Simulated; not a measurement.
BaAlHO₂ in space group P4/mmm (No. 123; Ba on 1d, Al on 1a, O on 2f, H on 1b) under volume change, DFT-PBE with PAW potentials, shape and atoms relaxed at each volume.

| V (Å³/atom) | E − E(relaxed) (meV/atom) | P (GPa) |
|---|---|---|
| 10.876 | 43.2 | 13.97 |
| 11.234 | 18.1 | 8.55 |
| 11.593 | 4.3 | 3.94 |
| 11.951 | 0.0 | 0.00 |
| 12.310 | 3.8 | -3.34 |
| 12.668 | 14.6 | -6.20 |
| 13.027 | 31.2 | -8.63 |

What does a third-order Birch–Murnaghan fit give for V₀, B₀ and B′?

V₀ = 11.95 Å³/atom, B₀ = 121 GPa, B′ = 4.3.

The start of the workflow was typed in or built on a structure type; neither database checked (COD, Materials Project) lists it. Its standing as an ambient phase is unchecked. The cell was relaxed with PBE under the symmetry of its start; its stability against distortions is not shown here. Scalar-relativistic: spin–orbit coupling is off unless named, which matters more the heavier the elements.

Potentials: the earlier of the program's two PAW sets.
